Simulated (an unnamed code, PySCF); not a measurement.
Name substances whose values fall in all of these windows: orbital gap 1.9 to 3 eV (B3LYP/def2-TZVPD, PySCF); vertical ionisation energy (to the doublet) 13 to 19 eV (CCSD(T)/CBS(def2-TZVPPD,def2-QZVPPD), the unnamed code); highest occupied level -18 to -13 eV (CAM-B3LYP/def2-TZVPD, PySCF).

Several could match; the two computed here: 

```json
[
 {"substance": "IZn+ (SMILES [Zn+][I])", "orbital gap": "2.49 eV", "vertical ionisation energy (to the doublet)": "15.57 eV", "highest occupied level": "-14.55 eV", "conditions": "gas phase, geometry r2SCAN-D4/def2-TZVP; geometry B3LYP-D3(BJ)/def2-TZVP (unnamed code). Frozen core, no spin-orbit coupling"},
 {"substance": "BrZn+ (SMILES [Zn+][Br])", "orbital gap": "2.90 eV", "vertical ionisation energy (to the doublet)": "16.73 eV", "highest occupied level": "-15.60 eV", "conditions": "gas phase, geometry PBE0-D3(BJ)/def2-TZVP; geometry B3LYP-D3(BJ)/def2-TZVP (unnamed code). Frozen core, no spin-orbit coupling"}
]
```

Stability and synthesis are not judged here.
